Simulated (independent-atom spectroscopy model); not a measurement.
Data sheet for GdH₂ClO₂ from an independent-atom model

Density 5.161 g/cm³ (from a cell in the Crystallography Open Database); formula mass 227 g/mol; mass fractions Gd 69.4 %, H 0.9 %, Cl 15.6 %, O 14.1 %.

**Electron mean free paths.** Computed with TPP-2M (inelastic) and free-atom Dirac partial waves (elastic, transport); the effective attenuation length for overlayers is L = λ(1 − 0.738 ω) with albedo ω = λ/(λ + λ_tr). The TPP-2M gap parameter is set to 0, which shortens the paths if the solid is an insulator. Both formulas are extrapolated above 2 keV.

TPP-2M valence count per formula unit: 30; free-electron plasmon energy 23.8 eV.

```
energy (eV)  inelastic λ (nm)  elastic (nm)  transport (nm)  albedo  attenuation length (nm)
        100             0.503         0.318           0.990   0.337                    0.378
        500              1.16         0.824            3.60   0.244                    0.954
        668              1.43         0.968            4.81   0.229                     1.19
       1140              2.13          1.32            8.76   0.196                     1.82
       1400              2.50          1.50            11.2   0.182                     2.16
       3000              4.58          2.41            30.4   0.131                     4.14
       5000              6.98          3.37            62.8   0.100                     6.47
      10000              12.5          5.40             176   0.066                     11.9
```

**Photon attenuation.** Computed as the mass-weighted sum of elemental attenuation coefficients from the Elam tables.

| hν (keV) | μ/ρ (cm²/g) | half-value layer (mm) | photo (%) | coherent (%) | incoherent (%) |
| --- | --- | --- | --- | --- | --- |
| 5 | 321.1 | 0.00418 | 98.6 | 1.4 | 0.0 |
| 5.36 | 268.7 | 0.00500 | 98.4 | 1.6 | 0.0 |
| 8.048 | 296.2 | 0.00453 | 98.9 | 1.1 | 0.0 |
| 10.5 | 172.9 | 0.00777 | 98.5 | 1.4 | 0.0 |
| 17.48 | 45.13 | 0.0298 | 96.7 | 3.1 | 0.2 |
| 63.3 | 7.187 | 0.187 | 95.2 | 3.1 | 1.7 |
| 100 | 2.213 | 0.607 | 90.0 | 4.6 | 5.3 |
| 140.5 | 0.9447 | 1.42 | 82.3 | 5.9 | 11.8 |
| 200 | 0.4234 | 3.17 | 68.8 | 7.0 | 24.2 |

**Photoelectron survey.** Simulated survey. Each area is atoms × Dirac-Hartree-Slater cross section × dipole angular factor (unpolarised light) × TPP-2M mean free path, with flat transmission and tabulated elemental binding energies, so there are no chemical shifts. The TPP-2M gap parameter is set to 0, which shortens the paths if the solid is an insulator. At this photon energy non-dipole terms are ignored and TPP-2M is extrapolated. Listed are full shells bound by more than 14 eV, with kinetic energy above 150 eV and area above 1 % of the strongest (a doublet is listed only if both partners pass the cuts on binding and kinetic energy, and then whole if its stronger partner passes 1 %); Auger lines and the 2s levels of N, O and F are left out, and shallow levels are bands in real solids.

Conditions: photon energy 2984.3 eV, 45° between source and analyser.

```tsv
binding energy (eV)	assignment	relative intensity
20.0	Gd 5p	4.8
36.0	Gd 5s	1.7
142.6	Gd 4d	38.7
200.0	Cl 2p3/2	3.5
202.0	Cl 2p1/2	1.8
270.0	Cl 2s	6.4
271.0	Gd 4p3/2	20.5
286.0	Gd 4p1/2	10.6
378.6	Gd 4s	8.3
532.0	O 1s	13.6
1189.6	Gd 3d5/2	100.0
1221.9	Gd 3d3/2	70.0
1544.0	Gd 3p3/2	56.4
1688.0	Gd 3p1/2	25.8
1881.0	Gd 3s	15.1
2822.0	Cl 1s	15.3
```
